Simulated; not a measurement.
Nb2F2N as a free-standing sheet: computed properties

Nb$_{2}$F$_{2}$N:
```yaml
crystal:
  lattice:
    - [2.91481, 0.00000, 0.00000]
    - [-1.45740, 2.52430, 0.00000]
    - [0.00000, 0.00000, 38.00000]
  atoms:
    - { symbol: F, position: [0.33333, 0.66667, 0.42392] }
    - { symbol: Nb, position: [0.66667, 0.33333, 0.46309] }
    - { symbol: N, position: [0.00000, 0.00000, 0.50000] }
    - { symbol: Nb, position: [0.33333, 0.66667, 0.53691] }
    - { symbol: F, position: [0.66667, 0.33333, 0.57608] }
```
Free-standing layer in the xy plane with vacuum along z and no interaction between images.

Method: plane-wave PAW PBE. Lattice and atoms are relaxed at this level; other levels are named.

**Structure**

- In-plane lattice = a = 2.915 Å
- Distance between the outermost nuclei = 5.78 Å

**Electronic structure**

- Electronic character = metallic
- Work function = 5.03 eV
- Gap with spin–orbit coupling = none

**Phonons**

Highest zone-centre frequency: 577 cm⁻¹
Dynamical stability at Γ: no clearly imaginary mode

Space group P-3m1 (M2XT2 MXene (fcc sites)-type). The layer was typed in or built on a layer type; whether it exists free-standing was not checked. The PBE relaxation kept the symmetry of its start. The workflow began spin-polarised and lost its moments. As this level gives no gap, phonon frequencies hold no LO–TO term and depend on the k-mesh and smearing (Fermi–Dirac, 0.1 eV here). Spin–orbit coupling is left out wherever it is not named.

Potentials: the later of the program's two PAW sets.
